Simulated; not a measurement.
With plane-wave PAW LDA, CdTe in the rock salt structure (Fm-3m) relaxes to a = 5.930 Å. Cd has 6 nearest neighbours from 2.97 Å (octahedral); Te has 6 nearest neighbours from 2.97 Å (octahedral). Its formation energy from the elements is -0.25 eV/atom, with no fitted shifts.

Electronic character: metallic (no gap).

The bulk modulus is 62.2 GPa. The relaxed-ion elastic constants in GPa are C11 = 113, C12 = 37.0, C44 = 18.4. The elastic constants imply a Debye temperature near 203 K. The highest mode at Γ lies at 92 cm⁻¹.

This is a known high-pressure phase of the composition, computed here at zero pressure and temperature. Symmetry was held in the LDA relaxation; whether a distortion lowers the energy is not shown. As this level gives no gap, shear constants depend on the k-mesh and smearing (Fermi–Dirac, 0.1 eV here). As this level gives no gap, phonon frequencies hold no LO–TO term and depend on the k-mesh and smearing (Fermi–Dirac, 0.1 eV here). The references are the lowest solids computed at this level, not always the standard phases. Spin–orbit coupling is left out wherever it is not named.

Potentials: the earlier of the program's two PAW sets. The files were generated under PBE; for other functionals the program regenerates the frozen cores, and for LDA and PBEsol the local potential too.
